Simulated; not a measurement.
Input file for the program:

Input:
```yaml
crystal:
  lattice:
    - [0.0, 2.1038842165, 2.1038842165]
    - [2.1038842165, 0.0, 2.1038842165]
    - [2.1038842165, 2.1038842165, 0.0]
  atoms:
    - { symbol: Mg, position: [0.0, 0.0, 0.0] }
    - { symbol: O, position: [0.5, 0.5, 0.5] }
kpoints:
  mp_grid: { grid: [11, 11, 11] }
basis: { xc_grid: 2 }
hamiltonian:
  xc: pbe
  dispersion: d3bj
  pseudopotentials: { kind: paw }
scf:
  occupations: { method: gaussian, width: 0.01 }
relax:
  f_tol: 0.01
  max_steps: 60
  cell: { stress_tol: 0.03 }
output: { eigenvalues: true }
```

Output (shortened):

```
Pseudopotential: Mg, paw, valence charge 10
Pseudopotential: O, paw, valence charge 6
Functional definition: PBE
Crystal: 2 atoms, lattice volume = 18.625 Å³
Basis set: ecut = 420 eV, 339 PW (Γ), exchange–correlation on 40×40×40 points (8 copies of the dense FFT grid, shifted against one another)
Bands: 12, of which v1, the nominal top of the filled ones, is band 8 counted from 1 (7 counted from 0)
Symmetry: 48 space group operations
Space group: Fm-3m (ITA 225), of the structure as read, at distance tolerance 2.7e-5 Å
k-points: 56 of 1331
SCF iter   1: F=—  HF=-2494.716628 eV  |F-HF|=—  |Δ(HF+E_count)|=         —  Δρ=5.82e-4  dr2=8.33e-6  ethr=1.77e-3  ⟨swp⟩=6.0  Hψ=3994  notcnv=0
preconditioner: auto → none
SCF iter   2: F=—  HF=-2494.717376 eV  |F-HF|=—  |Δ(HF+E_count)|=   7.48e-4  Δρ=4.15e-4  dr2=1.43e-5  ethr=5.20e-8  ⟨swp⟩=3.6  Hψ=2070  notcnv=0
SCF iter   3: F=—  HF=-2494.717394 eV  |F-HF|=—  |Δ(HF+E_count)|=   1.75e-5  Δρ=2.44e-4  dr2=4.23e-6  ethr=5.20e-8  ⟨swp⟩=2.1  Hψ=1059  notcnv=0
SCF iter   4: F=—  HF=-2494.717412 eV  |F-HF|=—  |Δ(HF+E_count)|=   1.86e-5  Δρ=3.89e-5  dr2=1.19e-7  ethr=2.64e-8  ⟨swp⟩=2.0  Hψ=1065  notcnv=0
iter 5 did not close the SCF: its close was put off for the readings that it lacked (scf_convergence_deferred on its scf_iter line)
SCF iter   5: F=-2494.717412 eV  HF=-2494.717412 eV  |F-HF|=1.45e-8  |Δ(HF+E_count)|=  8.80e-10  Δρ=1.12e-5  dr2=1.16e-8  ethr=7.45e-10  ⟨swp⟩=2.1  Hψ=1076  notcnv=0
SCF iter   6: F=-2494.717412 eV  HF=-2494.717412 eV  |F-HF|=2.11e-9  |Δ(HF+E_count)|=   6.00e-9  Δρ=4.13e-6  dr2=1.73e-9  ethr=7.27e-11  ⟨swp⟩=1.6  Hψ=2153  notcnv=0
SCF 1 converged in 6 iterations: F = -2494.717412 eV  dr2 = 1.73e-9
relax step   1: F+E_penalty+E_count = -2494.71741240 eV  Δ(F+E_penalty+E_count) = +0.000e0 eV  max|allowed force component| = 0.0 eV/Å  Δτ_max = 0.0000 Å  P = -0.012 GPa  Ω = 18.625 Å³  (6 SCF iters, dr2 threshold 1.00e-7 eV, accepted)
Crystal: 2 atoms, lattice volume = 18.625 Å³
iter 1 solved again at ethr=8.80e-8 eV; its pass at ethr=3.10e-3 eV (dr2=1.41e-5 eV) is discarded
SCF iter   1: F=—  HF=-2494.717418 eV  |F-HF|=—  |Δ(HF+E_count)|=         —  Δρ=7.55e-6  dr2=2.61e-9  ethr=8.80e-8  ⟨swp⟩=3.0  Hψ=5830  notcnv=0
preconditioner: auto → none
SCF iter   2: F=—  HF=-2494.717412 eV  |F-HF|=—  |Δ(HF+E_count)|=   5.36e-6  Δρ=4.51e-6  dr2=2.32e-9  ethr=1.63e-11  ⟨swp⟩=3.3  Hψ=1491  notcnv=0
SCF iter   3: F=—  HF=-2494.717412 eV  |F-HF|=—  |Δ(HF+E_count)|=  4.86e-10  Δρ=2.41e-6  dr2=6.80e-10  ethr=1.45e-11  ⟨swp⟩=1.6  Hψ=903  notcnv=0
SCF iter   4: F=—  HF=-2494.717412 eV  |F-HF|=—  |Δ(HF+E_count)|=  3.50e-11  Δρ=4.01e-7  dr2=1.27e-11  ethr=4.25e-12  ⟨swp⟩=2.1  Hψ=1059  notcnv=0
iter 5 did not close the SCF: its close was put off for the readings that it lacked (scf_convergence_deferred on its scf_iter line)
SCF iter   5: F=-2494.717412 eV  HF=-2494.717412 eV  |F-HF|=4.55e-13  |Δ(HF+E_count)|=  7.73e-12  Δρ=3.49e-8  dr2=8.85e-14  ethr=1.00e-12  ⟨swp⟩=1.0  Hψ=672  notcnv=0
iter 6 did not close the SCF: its close was put off for the readings that it lacked (scf_convergence_deferred on its scf_iter line)
SCF iter   6: F=-2494.717412 eV  HF=-2494.717412 eV  |F-HF|=0.00e0  |Δ(HF+E_count)|=  9.09e-13  Δρ=1.96e-8  dr2=2.27e-14  ethr=1.00e-12  ⟨swp⟩=1.0  Hψ=672  notcnv=0
iter 7 did not close the SCF: its close was put off for the readings that it lacked (scf_convergence_deferred on its scf_iter line)
SCF iter   7: F=-2494.717412 eV  HF=-2494.717412 eV  |F-HF|=9.09e-13  |Δ(HF+E_count)|=  4.55e-13  Δρ=1.28e-8  dr2=1.41e-14  ethr=1.00e-12  ⟨swp⟩=1.0  Hψ=672  notcnv=0
iter 8 did not close the SCF: its close was put off for the readings that it lacked (scf_convergence_deferred on its scf_iter line)
SCF iter   8: F=-2494.717412 eV  HF=-2494.717412 eV  |F-HF|=4.55e-13  |Δ(HF+E_count)|=  4.55e-13  Δρ=5.65e-9  dr2=2.74e-15  ethr=1.00e-12  ⟨swp⟩=1.0  Hψ=672  notcnv=0
SCF iter   9: F=-2494.717412 eV  HF=-2494.717412 eV  |F-HF|=4.55e-13  |Δ(HF+E_count)|=    0.00e0  Δρ=5.97e-10  dr2=2.63e-17  ethr=1.00e-12  ⟨swp⟩=2.0  Hψ=2015  notcnv=0
SCF 2 converged in 9 iterations: F = -2494.717412 eV  dr2 = 2.63e-17
relax step   2: F+E_penalty+E_count = -2494.71741240 eV  Δ(F+E_penalty+E_count) = -1.045e-9 eV  max|allowed force component| = 0.0 eV/Å  Δτ_max = 0.0000 Å  P = -0.012 GPa  Ω = 18.625 Å³  stress off target by 1.19e-2 GPa  SCF on the basis re-selected at this …
basis re-selected at this cell: Δ(F+E_penalty+E_count) = -1.045e-9 eV, ΔP = +0.000 GPa vs the last step
the relaxation is at rest under the 48 symmetry operations that the run kept from its start: a minimum is not shown …
SCF converged after 9 iterations
Stability not checked: this state was not tested for a lower state beside it, because too few of the mixer's solves of this state at the end of the SCF gave a …
Free energy (F): -2494.717412 eV
Harris-Foulkes:  -2494.717412 eV  (|F-HF|=4.55e-13)
Internal energy: -2494.717412 eV  (E = F + TS)
E sigma→0 (E₀):  -2494.717412 eV
Fermi energy:    10.559447 eV
--- Per-component energies (eV) ---
  E_band       = -291.894715
  E_kinetic    = 255.939983
  E_local      = -1600.492257  (includes V_loc(G=0)·N_el)
  E_nonlocal   = 142.821152
  E_hartree    = 553.683212
  E_xc         = -105.320402
  E_vxc        = -134.972967  (∫ρ·V_xc dr)
  E_paw        = -450.081076  (= ΣΔE_a)
  E_vpaw       = -62.559571  (= ΣTr[D̂ρ^β])
  E_aug_tail   = 0.002521  (compensation charges beyond the density's cutoff)
  E_ewald      = -1290.682349
  E_disp       = -0.588197  (pairwise vdW)
  E_smearing   =  0.000000  (= −TS)
  E_closure    =  0.000000  (closes the sum)
  Σ components = -2494.717412   (vs F -2494.717412, Δ=0.00e0)
  [band-id]    e_kinetic+e_local+e_nonlocal+2·e_hartree+e_vxc+e_vpaw+e_augmentation_tail = -291.894715   (vs E_band -291.894715, Δ=-3.67e-8)
--- Forces (eV/Å), atoms counted from 1 ---
  atom   1  Mg     0.00000000     0.00000000     0.00000000
  atom   2  O      0.00000000     0.00000000     0.00000000
  max |Σ_I F_I| component: 0.0 eV/Å
--- Stress (GPa, compression-positive) ---
       -0.011861       0.000000       0.000000
        0.000000      -0.011861       0.000000
        0.000000       0.000000      -0.011861
  P = ⅓ Tr σ = -0.0119 GPa (-0.119 kbar)
--- Band table (eV; the first three rows and the last of 56) ---
  k-point 0: bands = ["-64.1127", "-30.8333", "-30.8333", "-30.8333", "-9.0947", "8.1730", "8.1730", "8.1730", "12.9459", "24.0122", "24.0122", "24.0122"]
  k-point 1: bands = ["-64.1120", "-30.8403", "-30.8340", "-30.8340", "-9.0037", "7.6236", "8.1167", "8.1167", "13.4766", "22.9151", "24.2129", "24.2129"]
  k-point 2: bands = ["-64.1101", "-30.8591", "-30.8359", "-30.8359", "-8.7497", "6.4558", "7.9698", "7.9698", "14.5516", "21.4665", "24.6598", "24.6598"]
  k-point 55: bands = ["-64.1011", "-30.8872", "-30.8839", "-30.8619", "-7.4949", "5.0871", "5.2949", "6.5459", "19.4436", "20.1212", "20.3973", "24.0427"]
--- Relaxed structure (1 steps of the walk, 1 accepted, 1 SCFs on fresh bases) ---
  F+E_penalty+E_count = -2494.71741240 eV   max|allowed force component| = 0.0 eV/Å   (the final SCF, on the basis selected at the relaxed cell)
  cell:  # Å, volume = 18.6250 Å³
    - [0.0, 2.1038842165, 2.1038842165]
    - [2.1038842165, 0.0, 2.1038842165]
    - [2.1038842165, 2.1038842165, 0.0]
  atoms:
    - { symbol: Mg, position: [0.0, 0.0, 0.0] }
    - { symbol: O, position: [0.5, 0.5, 0.5] }
```

Cost: about 4 core-seconds (a rough figure) on shared cores.

The PBE+D3(BJ) relaxation kept the symmetry of its start.

Potentials: the later of the program's two PAW sets.

The program is a plane-wave DFT code.
